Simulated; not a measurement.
Input, command and steps of a relaxation.

```yaml
crystal:
  lattice:
    - [-3.9379241364, 3.9379241364, 0.0]
    - [0.0, 3.9379241364, -3.9379241364]
    - [-3.9379241364, 0.0, -3.9379241364]
  atoms:
    - { symbol: Li, position: [0.5, 0.5, 0.5] }
    - { symbol: Li, position: [1.0, 0.0, 1.0] }
    - { symbol: Ag, position: [0.5, 0.0, 0.5] }
    - { symbol: Cu, position: [0.0, 0.5, 0.0] }
    - { symbol: Ag, position: [0.5, 0.5, 0.0] }
    - { symbol: Cu, position: [0.0, 0.0, 0.5] }
    - { symbol: Ag, position: [0.0, 0.5, 0.5] }
    - { symbol: Ag, position: [0.5, 0.0, 0.0] }
basis:
  ecutwfc: 420
kpoints:
  mp_grid: { grid: [8, 8, 8] }
hamiltonian:
  xc: pbe
scf:
  occupations: { method: gaussian, width: 0.1 }
output:
  forces: true
  stress: true
  eigenvalues: true
relax:
  adjacent_minimum: "off"
  f_tol: 0.015
  max_steps: 60
  cell: { stress_tol: 0.15 }
```

```bash
dft run input.yaml --threads 1 --pin off --max-ram 2560MiB --backend cpu --events-out ev --progress --plain --runs-dir out
```

Method: DFT PBE, scalar-relativistic, plane waves, PAW.

Of 5 frames 4 are shown, positions in Å and forces in eV/Å; the SCF threshold varies from step to step. Steps run on the plane waves of an earlier cell, with a Pulay correction in the pressure. The basis is chosen afresh for the last frame, the zero of the energies, and at times for earlier ones too; energy and pressure can step there, also at an unchanged geometry. Where two frames share a geometry here, they differ by under 2 meV/atom and 0.3 GPa.

```xyz
8
Lattice="-3.9379 3.9379 0.0000 0.0000 3.9379 -3.9379 -3.9379 0.0000 -3.9379" Properties=species:S:1:pos:R:3:forces:R:3 pbc="T T T" step=1 free_energy_over_end_meV_per_atom=2.65 pressure_GPa=1.18
Li   -3.9379    3.9379   -3.9379    0.0000    0.0000    0.0000
Li   -7.8758    3.9379   -3.9379    0.0000    0.0000    0.0000
Ag   -3.9379    1.9690   -1.9690    0.0000    0.0000    0.0000
Cu    0.0000    1.9690   -1.9690    0.0000    0.0000    0.0000
Ag   -1.9690    3.9379   -1.9690    0.0000    0.0000    0.0000
Cu   -1.9690    0.0000   -1.9690    0.0000    0.0000    0.0000
Ag   -1.9690    1.9690   -3.9379    0.0000    0.0000    0.0000
Ag   -1.9690    1.9690    0.0000    0.0000    0.0000    0.0000
8
Lattice="-3.9212 3.9212 0.0000 0.0205 3.9417 -4.0064 -3.9417 -0.0205 -4.0064" Properties=species:S:1:pos:R:3:forces:R:3 pbc="T T T" step=2 free_energy_over_end_meV_per_atom=0.65 pressure_GPa=-0.34
Li   -3.9212    3.9212   -4.0064    0.0000    0.0000    0.0000
Li   -7.8629    3.9006   -4.0064    0.0000    0.0000    0.0000
Ag   -3.9314    1.9503   -2.0032    0.0000    0.0000    0.0000
Cu    0.0103    1.9709   -2.0032    0.0000    0.0000    0.0000
Ag   -1.9503    3.9314   -2.0032    0.0000    0.0000    0.0000
Cu   -1.9709   -0.0103   -2.0032    0.0000    0.0000    0.0000
Ag   -1.9606    1.9606   -4.0064    0.0000    0.0000    0.0000
Ag   -1.9606    1.9606    0.0000    0.0000    0.0000    0.0000
8
Lattice="-3.8938 3.8938 0.0000 0.0308 3.9246 -4.0273 -3.9246 -0.0308 -4.0273" Properties=species:S:1:pos:R:3:forces:R:3 pbc="T T T" step=3 free_energy_over_end_meV_per_atom=0.23 pressure_GPa=-0.11
Li   -3.8938    3.8938   -4.0273    0.0000    0.0000    0.0000
Li   -7.8184    3.8629   -4.0273    0.0000    0.0000    0.0000
Ag   -3.9092    1.9315   -2.0136    0.0000    0.0000    0.0000
Cu    0.0154    1.9623   -2.0136    0.0000    0.0000    0.0000
Ag   -1.9315    3.9092   -2.0136    0.0000    0.0000    0.0000
Cu   -1.9623   -0.0154   -2.0136    0.0000    0.0000    0.0000
Ag   -1.9469    1.9469   -4.0273    0.0000    0.0000    0.0000
Ag   -1.9469    1.9469    0.0000    0.0000    0.0000    0.0000
8
Lattice="-3.8780 3.8780 0.0000 0.0293 3.9074 -4.0565 -3.9074 -0.0293 -4.0565" Properties=species:S:1:pos:R:3:forces:R:3 pbc="T T T" step=5 free_energy_over_end_meV_per_atom=0.00 pressure_GPa=-0.03
Li   -3.8780    3.8780   -4.0565    0.0000    0.0000    0.0000
Li   -7.7854    3.8487   -4.0565    0.0000    0.0000    0.0000
Ag   -3.8927    1.9243   -2.0283    0.0000    0.0000    0.0000
Cu    0.0147    1.9537   -2.0283    0.0000    0.0000    0.0000
Ag   -1.9243    3.8927   -2.0283    0.0000    0.0000    0.0000
Cu   -1.9537   -0.0147   -2.0283    0.0000    0.0000    0.0000
Ag   -1.9390    1.9390   -4.0565    0.0000    0.0000    0.0000
Ag   -1.9390    1.9390    0.0000    0.0000    0.0000    0.0000
```

It took 7.5 min on 1 thread of Arm Neoverse N1, with other jobs on the host, peak memory 0.85 GiB.